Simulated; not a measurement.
K$_{2}$S:
Space group Fm-3m (No. 225); a = 7.4621 Å, b = 7.4621 Å, c = 7.4621 Å, α = 90.00°, β = 90.00°, γ = 90.00°

| atom | site | symmetry | x | y | z |
|---|---|---|---|---|---|
| K | 8c | -43m | 0.2500 | 0.2500 | 0.2500 |
| S | 4a | m-3m | 0.0000 | 0.0000 | 0.0000 |
(The calculation used a cell of 3 atoms; values per cell refer to that cell.)

A property workflow with the unnamed program at the PBE level (PAW), all on one shared machine, so costs are rough. They are CPU times relative to one bare SCF run on the 7×7×7 mesh.

| step | k-mesh, cutoff | relative cost |
|---|---|---|
| first relaxation (coarse mesh) | 6×6×6, 420 eV | 2 |
| final relaxation | 7×7×7, 420 eV | 2 |
| SCF, bands and DOS | 7×7×7 (DOS: 10×10×10), 420 eV, 20 bands | [?] |
| effective masses | 7×7×7, 420 eV | [?] |
| six volumes for the equation of state | 7×7×7, 420 eV | 6 |

Estimate the withheld costs.


- SCF, bands and DOS, relative cost: 7
- effective masses, relative cost: 2

The cell was relaxed with PBE under the symmetry of its start.

Potentials: the later of the program's two PAW sets.
